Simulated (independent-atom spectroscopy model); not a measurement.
**Ga₂O₃: photoelectron survey**

Material: Ga₂O₃, density 5.88 g/cm³ (nominal value). Simulated survey. Each area is atoms × Dirac-Hartree-Slater cross section × dipole angular factor (unpolarised light) × TPP-2M mean free path, with flat transmission and tabulated elemental binding energies, so there are no chemical shifts. The TPP-2M gap parameter is 4.8 eV. At this photon energy non-dipole terms are ignored and TPP-2M is extrapolated. Listed are full shells bound by more than 14 eV, with kinetic energy above 150 eV and area above 1 % of the strongest (a doublet is listed only if both partners pass the cuts on binding and kinetic energy, and then whole if its stronger partner passes 1 %); Auger lines and the 2s levels of N, O and F are left out, and shallow levels are bands in real solids.

Input settings:

```yaml
task: "xps"
elements: ["Ga", "O"]
counts: [2, 3]
density: 5.88   # g/cm^3
photon_energy: 9251.7   # eV
source_analyser_angle: 90   # deg
valence_electrons: 24
tpp_gap_parameter: 4.8   # eV
```

Conditions: photon energy 9251.7 eV, 90° between source and analyser.

| binding energy (eV) | assignment | relative intensity |
| --- | --- | --- |
| 100.0 | Ga 3p3/2 | 6.9 |
| 103.5 | Ga 3p1/2 | 3.8 |
| 159.5 | Ga 3s | 16.7 |
| 532.0 | O 1s | 13.3 |
| 1116.4 | Ga 2p3/2 | 47.6 |
| 1143.2 | Ga 2p1/2 | 26.2 |
| 1299.0 | Ga 2s | 100.0 |

Problem. How do the shares of the listed intensity compare with the atomic fractions?

Solution. Ga: 93.8 % of the intensity, 40.0 % of the atoms; O: 6.2 % of the intensity, 60.0 % of the atoms. Subshell cross sections and mean free paths differ from peak to peak.
